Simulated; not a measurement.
OsC:
```
OsC
1.0
    0.00000     2.28296     2.28296
    2.28296     0.00000     2.28296
    2.28296     2.28296     0.00000
Os C
1 1
Direct
  0.00000   0.00000   0.00000
  0.25000   0.25000   0.25000
```

Relaxed with PBEsol. Special points in fractions of this cell's reciprocal vectors: Γ (0.000, 0.000, 0.000); X (0.500, 0.000, 0.500); U (0.625, 0.250, 0.625); K (0.375, 0.375, 0.750); L (0.500, 0.500, 0.500); W (0.500, 0.250, 0.750).

### Question
List the band energies nearest the Fermi level at these points for PBEsol with spin–orbit coupling in a plane-wave PAW code.

### Answer
In eV from the Fermi level; about four levels below and three above (degenerate sets whole), none deeper than 8.9 eV; points with the same levels are listed once.

| k | below | above |
|---|---|---|
| Γ | -1.40 -1.40 -1.40 -1.40 | 3.40 3.40 7.15 7.15 7.15 7.15 |
| X | -2.61 -2.61 -0.08 -0.08 | 0.73 0.73 1.66 1.66 |
| U | -3.57 -3.18 -1.17 -0.72 | 0.67 0.72 2.67 |
| L | -1.09 -1.09 -0.42 -0.42 | 0.29 0.29 4.47 4.47 |
| W | -2.82 -1.96 -1.52 -0.95 | 0.18 0.33 2.41 |

Space group F-43m (zinc blende). The start of the workflow was typed in or built on a structure type; neither database checked (COD, Materials Project) lists it. It is a hypothetical structure. The cell was relaxed with PBEsol under the symmetry of its start. With PBEsol without spin–orbit coupling the phase is mechanically unstable (negative C44), so it is not even metastable. The run is not spin-polarised.

Potentials: the earlier of the program's two PAW sets. The files were generated under PBE; for other functionals the program regenerates the frozen cores, and for LDA and PBEsol the local potential too.
